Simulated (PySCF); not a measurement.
## Data sheet of HBrSn (SMILES [Br][SnH])

```csv
quantity,value,level,conditions
dipole moment,2.68 D,"B3LYP/def2-TZVPD, PySCF",[1]
dipole moment,2.82 D,"CAM-B3LYP/def2-TZVPD, PySCF",[1]
highest occupied level,-6.82 eV,"B3LYP/def2-TZVPD, PySCF",[1]
highest occupied level,-8.22 eV,"CAM-B3LYP/def2-TZVPD, PySCF",[1]
mean static polarisability,69.0 bohr³,"B3LYP/def2-TZVPD, PySCF",[1]
mean static polarisability,67.7 bohr³,"CAM-B3LYP/def2-TZVPD, PySCF",[1]
orbital gap,3.44 eV,"B3LYP/def2-TZVPD, PySCF",[1]
orbital gap,5.99 eV,"CAM-B3LYP/def2-TZVPD, PySCF",[1]
```

[1] gas phase, geometry PBE0-D3(BJ)/def2-TZVP.

Levels differ between rows, so values are not all on one footing.
